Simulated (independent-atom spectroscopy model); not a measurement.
Calculated thin-foil intensities (RBEB ionisation, xraylib yields and rates) for an ideal detector. Only a fixed set of main lines is modelled (Kα, Kβ; from Sc Lℓ, Lη, Lα, Lβ1-4,6,15, Lγ1-3; from Gd Mα and Mβ, which are rough), and Siegbahn partners within 80 eV are merged at their weighted mean. Lines under 0.5 % are left out. Conditions: 60 keV beam, spectrum up to 10 keV.

Q: Which composition gives this spectrum?

```csv
energy (keV),relative intensity
0.743,3.4
0.760,0.87
0.851,46.3
0.868,12.7
0.940,2.4
1.037,4.9
1.068,1.9
1.188,100.0
1.219,42.2
1.291,5.4
4.633,1.5
5.228,38.6
5.722,16.6
5.723,2.5
5.829,3.7
6.090,6.3
6.604,2.8
6.894,1.5
7.472,37.2
8.265,5.0
9.876,59.0
```

In this model the signal per atom, relative to the largest, is 0.925 for the peak at 0.851, 1.00 for the peak at 1.188, 0.771 for the peak at 5.228.

A. NdNiGe₂
B. NdNiGe₃
C. NdNiGe
D. NdNi₂Ge₂

A: A. Assignments: 0.743 Ni Lℓ, 0.760 Ni Lη, 0.851 Ni Lα1,2, 0.868 Ni Lβ1, 0.940 Ni Lβ3,4, 1.037 Ge Lℓ, 1.068 Ge Lη, 1.188 Ge Lα1,2, 1.219 Ge Lβ1, 1.291 Ge Lβ3,4, 4.633 Nd Lℓ, 5.228 Nd Lα1,2, 5.722 Nd Lβ1, 5.723 Nd Lβ4, 5.829 Nd Lβ3, 6.090 Nd Lβ2,15, 6.604 Nd Lγ1, 6.894 Nd Lγ2,3, 7.472 Ni Kα1,2, 8.265 Ni Kβ1,3, 9.876 Ge Kα1,2. Intensity over signal per atom gives Ni 46.3/0.925 ≈ 50, Ge 100.0/1.00 ≈ 100, Nd 38.6/0.771 ≈ 50, in the ratio 1 : 2 : 1.
